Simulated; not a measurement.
Sr3SbN (anti-perovskite, Pm-3m) at seven volumes, plane-wave PAW r²SCAN, scaled uniformly. One row is withheld.

```json
[
 {"V (Å³/atom)": "25.380", "P (GPa)": "5.76", "gap on the k-mesh (eV)": "0.36"},
 {"V (Å³/atom)": "26.216", "P (GPa)": "3.53", "gap on the k-mesh (eV)": "0.44"},
 {"V (Å³/atom)": "27.053", "P (GPa)": "1.62", "gap on the k-mesh (eV)": "0.51"},
 {"V (Å³/atom)": "27.890", "P (GPa)": "-0.01", "gap on the k-mesh (eV)": "0.57"},
 {"V (Å³/atom)": "28.727", "P (GPa)": "-1.40", "gap on the k-mesh (eV)": "0.63"},
 {"V (Å³/atom)": "29.563", "P (GPa)": "-2.59", "gap on the k-mesh (eV)": "0.68"},
 {"V (Å³/atom)": "30.400", "P (GPa)": "?", "gap on the k-mesh (eV)": "?"}
]
```

Q: Fit the shown pressures and predict the withheld one.

A: Third-order Birch–Murnaghan: P = (3/2)B₀(x^(7/2) − x^(5/2))[1 + (3/4)(B′ − 4)(x − 1)] with x = (V₀/V)^(2/3). Least squares on the six rows gives V₀ = 27.885 Å³/atom, B₀ = 50.15 GPa, B′ = 4.22. At V = 30.400, x = 0.9441 and P = -3.61 GPa. The run itself gave -3.61 GPa.

Q: Do the same for the gap.

A: A parabola in y = ln(V/V₀) gives E_g = 0.57 + (2.0)y + (-3)y² eV, coefficients rounded; with the unrounded ones, y = 0.0864 gives 0.73 eV. The run gave 0.73 eV.

The first step of the workflow began from a Materials Project structure, measured or hypothetical; the Crystallography Open Database copy checked does not list it. Its standing as an ambient phase is unchecked. Symmetry was held in the r²SCAN relaxation; its stability against distortions is not shown here. Scalar-relativistic: spin–orbit coupling is off unless named, which matters more the heavier the elements.

Potentials: the later of the program's two PAW sets.
